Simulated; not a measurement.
CsGdS2:
```xyz
4
Lattice="2.0671 1.1934 8.0678 -2.0671 1.1934 8.0678 0.0000 -2.3869 8.0678" Properties=species:S:1:pos:R:3 pbc="T T T"
Cs     0.0000     0.0000     0.0000
Gd     0.0000     0.0000    12.1017
S      0.0000     0.0000    18.6939
S      0.0000     0.0000     5.5094
```
The run started spin-polarised and ended ferromagnetic.

Relaxed with r²SCAN.

### Question
Which orbitals make up the states near the band edges at the r²SCAN level (PAW)?

### Answer
Top 1 eV of the valence band: S 3p 90 %. Bottom 1 eV of the conduction band: Gd 4f 84 %, Gd 5d 9 %. Projections are on Löwdin-orthogonalised atomic valence shells; empty p or d shells of many metals are not among them.

### Question
Tabulate the density of states.

### Answer
States/eV per cell of 4 atoms, in 0.25 eV bins, energy from the valence-band maximum.

```csv
E (eV),total,Gd 4f,S 3p,Gd 5d
-7.87,11.90,0.00,0.26,0.06
-7.62,0.22,0.00,0.00,0.00
-7.37,0.00,0.00,0.00,0.00
-7.12,0.00,0.00,0.00,0.00
-6.87,0.00,0.00,0.00,0.00
-6.62,0.00,0.00,0.00,0.00
-6.37,0.00,0.00,0.00,0.00
-6.12,0.00,0.00,0.00,0.00
-5.87,0.00,0.00,0.00,0.00
-5.62,0.00,0.00,0.00,0.00
-5.37,0.00,0.00,0.00,0.00
-5.12,0.00,0.00,0.00,0.00
-4.87,0.00,0.00,0.00,0.00
-4.62,0.00,0.00,0.00,0.00
-4.37,0.00,0.00,0.00,0.00
-4.12,1.68,1.64,0.03,0.00
-3.87,26.32,26.09,0.17,0.01
-3.62,0.00,0.00,0.00,0.00
-3.37,0.00,0.00,0.00,0.00
-3.12,0.01,0.00,0.01,0.00
-2.87,0.63,0.00,0.42,0.11
-2.62,2.44,0.02,1.69,0.36
-2.37,4.29,0.04,3.11,0.51
-2.12,3.37,0.01,2.56,0.49
-1.87,5.25,0.01,4.09,0.81
-1.62,7.10,0.03,5.39,1.47
-1.37,6.67,0.05,5.35,0.94
-1.12,3.84,0.05,3.17,0.41
-0.87,5.65,0.11,5.02,0.26
-0.62,5.17,0.13,4.65,0.17
-0.37,2.93,0.08,2.67,0.06
-0.12,0.65,0.01,0.60,0.01
0.13,0.00,0.00,0.00,0.00
0.38,0.00,0.00,0.00,0.00
0.63,0.00,0.00,0.00,0.00
0.88,0.00,0.00,0.00,0.00
1.13,0.00,0.00,0.00,0.00
1.38,0.00,0.00,0.00,0.00
1.63,0.00,0.00,0.00,0.00
1.88,0.00,0.00,0.00,0.00
2.13,0.00,0.00,0.00,0.00
2.38,0.15,0.00,0.01,0.09
2.63,0.51,0.01,0.04,0.32
2.88,2.65,1.22,0.09,0.88
3.13,23.03,20.96,0.18,1.17
3.38,5.93,4.08,0.24,1.17
3.63,1.72,0.33,0.10,0.93
3.88,2.25,0.26,0.15,1.08
4.13,2.36,0.12,0.20,1.12
4.38,3.12,0.09,0.25,1.57
4.63,3.41,0.07,0.27,1.59
4.88,3.81,0.07,0.25,2.07
5.13,5.02,0.07,0.29,2.82
5.38,2.64,0.05,0.16,1.04
5.63,3.42,0.04,0.24,1.46
5.88,4.40,0.03,0.35,1.95
6.13,5.51,0.02,0.42,2.24
```

Space group R-3m. The workflow started from a Materials Project entry (that database holds measured and hypothetical structures alike); the Crystallography Open Database files this formula in space group No. 166, but the cells were not matched. Its standing as an ambient phase is unchecked. The cell was relaxed with r²SCAN under the symmetry of its start; its stability against distortions is not shown here. Magnetic state: ferromagnetic, which is not the lowest found: of 4 collinear orders compared on coarse meshes, two antiferromagnetic ones came out very slightly lower in energy, with a wider gap (2.5 eV against 2.3 eV). The 4f shell is in the valence, and the state reached may lie above the lowest one. Other orbital occupations within this spin state were not tried. No Hubbard U is applied. Scalar-relativistic: spin–orbit coupling is off unless named, which matters more the heavier the elements.

Potentials: the later of the program's two PAW sets.
